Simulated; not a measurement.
Values for one crystal, relaxed and computed with an electronic-structure code at the PBEsol level (PAW); other levels are named.

```yaml
volume_per_atom: 13.71 Å³
electronic_character: metallic (no gap)
Bulk modulus (Birch–Murnaghan fit): 230 GPa
hill_bulk_and_shear_moduli: 232 and 82.0 GPa
Gap with spin–orbit coupling: none (metallic)
debye_temperature_from_the_elastic_constants: 343 K
Formation energy from the elements (no fitted shifts): -0.66 eV/atom
```

Pick the material that matches.
(A) Ta2GeN, P6_3/mmc (Ge on 2d, Ta on 4f, N on 2a)
(B) MoN2, R3m (Mo on 3a, N on 3a, N on 3a)
(C) GeSe2, P2_1/c (Ge on 4e, Se on 4e, Se on 4e)
(D) Ti3AlC2, P6_3/mmc (Ti on 4f, Ti on 2a, Al on 2b, C on 4f)

A, Ta2GeN, P6_3/mmc (Ge on 2d, Ta on 4f, N on 2a)

The start of the workflow was typed in or built on a structure type; neither database checked (COD, Materials Project) lists it. Its standing as an ambient phase is unchecked. The cell was relaxed with PBEsol under the symmetry of its start; whether a distortion lowers the energy is not shown. No spin polarisation was allowed. As this level gives no gap, shear constants depend on the k-mesh and smearing (Fermi–Dirac, 0.1 eV here). The references are the lowest solids computed at this level, not always the standard phases (solids in place of the gases). Scalar-relativistic: spin–orbit coupling is off unless named, which matters more the heavier the elements.

Potentials: the earlier of the program's two PAW sets. The files were generated under PBE; for other functionals the program regenerates the frozen cores, and for LDA and PBEsol the local potential too.
